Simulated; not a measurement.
Space group P6₂22 (No. 180); a = 3.1636 Å, b = 3.1636 Å, c = 7.4390 Å, α = 90.00°, β = 90.00°, γ = 120.00°

```csv
atom,site,symmetry,x,y,z
Ga,3d,222,0.5000,0.0000,0.5000
N,3c,222,0.5000,0.0000,0.0000
```

List the spots of the zero-order Laue zone for the beam along [100].

one of each Friedel pair, out to 0.83 1/Å (kinematic intensities, thin crystal, no double diffraction; above 0.5 % of the strongest):

```tsv
hkl	g (1/Å)	d (Å)	I (%)
010	0.365	2.740	35
011	0.389	2.571	24
0 1 -1	0.389	2.571	24
003	0.403	2.480	50
012	0.453	2.206	100
0 1 -2	0.453	2.206	100
013	0.544	1.838	3.2
0 1 -3	0.544	1.838	3.2
014	0.650	1.539	50
0 1 -4	0.650	1.539	50
020	0.730	1.370	88
015	0.765	1.307	7.5
0 1 -5	0.765	1.307	7.5
006	0.807	1.240	70
023	0.834	1.199	15
0 2 -3	0.834	1.199	15
```

Relaxed structure: PBE, not spin-polarised, no dispersion term. The cell is a decorated prototype, which may or may not be a known phase. (spglib and pymatgen; tolerance 0.01 Å.)
